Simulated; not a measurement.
KBr:
```yaml
crystal:
  lattice:
    - [0.00000, 3.30438, 3.30438]
    - [3.30438, 0.00000, 3.30438]
    - [3.30438, 3.30438, 0.00000]
  atoms:
    - { symbol: K, position: [0.00000, 0.00000, 0.00000] }
    - { symbol: Br, position: [0.50000, 0.50000, 0.50000] }
```

Relaxed with r²SCAN.

Q: Give charges and volumes of the independent atoms from Bader basins, DFT-r²SCAN with PAW potentials.

A: 

| atom | Bader charge (e) | Bader volume (Å³) |
|---|---|---|
| K1 | +0.84 | 22.5 |
| Br2 | -0.84 | 49.3 |

Space group Fm-3m (rock salt). The r²SCAN relaxation kept the symmetry of its start; phonons on a q-mesh show no instability.

Potentials: the later of the program's two PAW sets.
